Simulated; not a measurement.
Li2S (anti-fluorite, space group No. 225), a = 5.567 Å, b = 5.567 Å, c = 5.567 Å, α = 90.00°, β = 90.00°, γ = 90.00°; the cell used has 3 atoms.

Relaxed with LDA.

Problem. Give the optical modes at the zone centre with their infrared and Raman activity from DFPT, DFT-LDA with PAW potentials.

Solution. Transverse frequencies, without the LO–TO term; a row sums one degenerate level.

```
ω (cm⁻¹)  degeneracy  IR ((D/Å)²/amu)  Raman (Å⁴/amu)  activity  symmetry
--------  ----------  ---------------  --------------  --------  --------
354                3            23.91               0        IR       T1u
400                3             0.00              13     Raman       T2g
```

Problem. How high does the top mode go among those that the LO–TO term moves?

Solution. 473 cm⁻¹ for q along x.

Space group Fm-3m (anti-fluorite). Symmetry was held in the LDA relaxation; phonons on a q-mesh show no instability.

Potentials: the later of the program's two PAW sets.
